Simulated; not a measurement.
Here is the system:

Tb₂C:
```
CELL_PARAMETERS angstrom
      1.79737     1.03771     6.15901
     -1.79737     1.03771     6.15901
      0.00000    -2.07542     6.15901
ATOMIC_POSITIONS crystal
  Tb 0.73917 0.73917 0.73917
  Tb 0.26083 0.26083 0.26083
  C  0.00000 0.00000 0.00000
```
The run started spin-polarised and ended ferromagnetic (Tb moments parallel).

This is the r²SCAN-relaxed structure.

Task: All from plane-wave PAW r²SCAN, unless another level is named. Estimate the electronic character.

Result: metallic (no gap).

Task: Predict the density of states at the Fermi level.

Result: 0.73 states/eV per atom (mean over ±0.08 eV).

Space group R-3m. The first step of the workflow began from a Materials Project structure, measured or hypothetical; the Crystallography Open Database copy checked does not list it. Whether it is the stable phase at ambient conditions was not checked. The r²SCAN relaxation kept the symmetry of its start; whether a distortion lowers the energy is not shown. Magnetic state: ferromagnetic, chosen from 2 collinear starts compared on coarse meshes (ties went to the first, and starts can fall back to one state), not a proven ground state. The 4f shell is in the valence, and the state reached may lie above the lowest one. Other orbital occupations within this spin state were not tried. No Hubbard U is applied. Scalar-relativistic: spin–orbit coupling is off unless named, which matters more the heavier the elements.

Potentials: the later of the program's two PAW sets.
